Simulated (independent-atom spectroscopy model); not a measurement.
## Ion backscattering of Rb₂TlVF₆

Material: Rb₂TlVF₆, density 4.53 g/cm³ (from a DFT-relaxed cell). Simulated ion backscattering from a thin film (Rutherford cross sections with L'Ecuyer screening, mean atomic weights, no energy loss or resonances); ideal resolution, and atoms about as light as the ion give no peak.

Conditions: 2.3 MeV ⁴He ions, scattering angle 170°.

| energy (keV) | assignment | relative intensity | kinematic factor | cross section (b/sr) |
| --- | --- | --- | --- | --- |
| 984 | F | 6.9 | 0.4278 | 0.0736 |
| 1683 | V | 8.1 | 0.7316 | 0.518 |
| 1910 | Rb | 42.0 | 0.8302 | 1.35 |
| 2128 | Tl | 100.0 | 0.9252 | 6.42 |
